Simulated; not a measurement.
CuCl, first-principles data

CuCl:
```xyz
8
Lattice="7.4883 0.0000 0.0000 0.0000 3.8391 0.0000 0.0000 0.0000 5.9254" Properties=species:S:1:pos:R:3 pbc="T T T"
Cu     0.9396     0.9598     0.1290
Cu     2.8046     2.8794     3.0917
Cu     6.5487     2.8794     5.7964
Cu     4.6838     0.9598     2.8337
Cl     6.3713     0.9598     4.5429
Cl     4.8612     2.8794     1.5802
Cl     1.1170     2.8794     1.3825
Cl     2.6272     0.9598     4.3452
```

Space group Pnma (No. 62); conventional cell a = 7.4883 Å, b = 3.8391 Å, c = 5.9254 Å, α = 90.00°, β = 90.00°, γ = 90.00°.

Method: DFT-PBE with PAW potentials. The cell and atoms are relaxed at this level. Other levels are named where they apply.

Cell and energy:

```yaml
volume_per_atom: 21.29 Å³
density: 3.86 g/cm³
Formation energy from the elements (no fitted shifts): -350 meV/atom
```

Electronic structure:

```yaml
band_gap: 0.64 eV (direct)
valence_band_maximum: at Γ
conduction_band_minimum: at Γ
electron_effective_mass: 0.35, 0.52, 0.62 mₑ (principal values)
hole_effective_mass: 0.47, 3.3, 12 mₑ (principal values)
```

Magnetism:

```yaml
magnetic_order: non-magnetic (starting moments vanished)
```

The start of the workflow was typed in or built on a structure type; neither database checked (COD, Materials Project) lists it. It is not the phase usual at ambient conditions (space group No. 216). The cell was relaxed with PBE under the symmetry of its start; its stability against distortions is not shown here. The workflow began spin-polarised and lost its moments. The volume moved by 24 % from the start of the relaxation. The references are the lowest solids computed at this level, not always the standard phases (solids in place of the gases).

Potentials: the later of the program's two PAW sets.
